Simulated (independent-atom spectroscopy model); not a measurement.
CsYCdSe₃: microprobe k-ratios

Material: CsYCdSe₃, density 5.113 g/cm³ (from a cell in the Crystallography Open Database). k-ratios are calculated against notional pure-element standards by Monte Carlo with 8000 tracks; absorption is included, secondary fluorescence is not, and H to Be give no line.

Beam 20 keV at normal incidence, take-off angle 40°.

| line | mass share (%) | k-ratio | k / mass fraction | escaping fraction | mean depth (nm) |
| --- | --- | --- | --- | --- | --- |
| Cs Lα | 23.3 | 0.202 | 0.87 | 0.80 | 500 |
| Y Lα | 15.6 | 0.0939 | 0.60 | 0.42 | 560 |
| Cd Lα | 19.7 | 0.167 | 0.85 | 0.70 | 530 |
| Se Lα | 41.5 | 0.256 | 0.62 | 0.39 | 570 |

Run: 1.0 s of CPU time on 1 thread of Intel(R) Xeon(R) Processor @ 2.60GHz (shared host), peak memory 0.87 GiB. The time includes the standards where they had not yet been cached.
